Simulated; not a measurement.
# YMgC4 and its competing phases

All numbers below come from DFT PBE, scalar-relativistic, plane waves, PAW. Settings: cutoff 420 eV, Γ-centred meshes spaced at most about 0.3 Å⁻¹, and about 0.25 Å⁻¹ or finer for metals (2π included), Gaussian smearing. No spin polarisation.

The zero of energy is the elements' standard structures at the same level; no fitted shifts are applied.

All energies are static (0 K, no zero-point motion). The reference form of C is held partly by dispersion forces, which this level lacks.

The competitors are the elements and 14 reference phases of this chemical system (from databases or known types, among them Mg2C3, Y2C, Y2Mg, Y3C4, Y3Mg, Y4C5, Y4C7, Y5Mg), relaxed at the same level; other known phases may be missing.

The candidate was reached from: ordered mixture on the cation sites of fluorite.

```
Y Mg C
1.0
     4.34519    0.00000    0.00000
     0.00000    4.34519    0.00000
     0.00000    0.00000    4.41709
Y Mg C
1 1 4
Direct
  0.00000 0.00000 0.00000
  0.50000 0.50000 0.50000
  0.50000 0.00000 0.35553
  0.00000 0.50000 0.64447
  0.50000 0.00000 0.64447
  0.00000 0.50000 0.35553
```

The lowest competing mixture at this composition:

```
phase      space group             source  share of atoms  ΔE_f (eV/atom)
   Mg                -            element          0.1667         -0.0019
    C                -            element          0.3750         -0.0002
 Y4C7  P2_1/c (No. 14)  Materials Project          0.4583          -0.300
```

The lowest database cells of Mg (-0.0019) and C (-0.0002) lie slightly below the reference, hence the non-zero entries.

Question: What are the hull's energy here, the candidate's formation energy and its margin?

Answer: The hull lies at -0.138 eV/atom, the weighted sum of the last column. The candidate has 0.362 eV/atom, which is 0.50 eV/atom above it. The candidate matches no cell in the subsets of the Crystallography Open Database and the Materials Project at hand. A phase this far over the hull is unlikely to be made. It holds C–C pairs (shortest 1.28 Å).
